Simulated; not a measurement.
This cell of CdI₂ (CdI2 type) is off equilibrium:

```
CdI2
1.0
    4.24228     0.00000     0.00000
   -2.12114     3.67393     0.00000
    0.00000     0.00000     6.82527
Cd I
1 2
Direct
  0.00000   0.00000   0.00000
  0.09671   0.49345   0.25350
  0.66667   0.33333   0.74650
```

The numbers are results of PBE-D3(BJ) (plane waves to 420 eV, PAW, scalar-relativistic), not measurements. k mesh 7×7×4 (Γ-centred), Fermi-Dirac smearing 0.05 eV. E stands for the smeared free energy. Stress and pressure are positive under compression. CdI2 was relaxed with its symmetry unable to fall. Spin-orbit coupling is left out, though I is heavy. The PAW data are the program's earlier set.

**Question.** Predict the force on every atom, in eV/Å.

**Answer.** 
```tsv
atom	Fx	Fy	Fz
Cd1	0.470	-1.064	-1.169
I2	-0.016	1.146	1.243
I3	-0.455	-0.082	-0.074
```

**Question.** Give the stress tensor in GPa and the pressure.

**Answer.** 
```
    1.3     -0.9      0.0
   -0.9      2.1      2.7
    0.0      2.7      5.1
```
The pressure, a third of the trace, is 2.8 GPa.

**Question.** In it atom 2 sits (-0.636, -0.636, 0.000) Å away from its relaxed site. What is its energy relative to the relaxed cell?

**Answer.** 395 meV/cell.

(A displaced cell: forces are minus the slopes of the energy, force constants its curvatures, and phonons follow from these.)
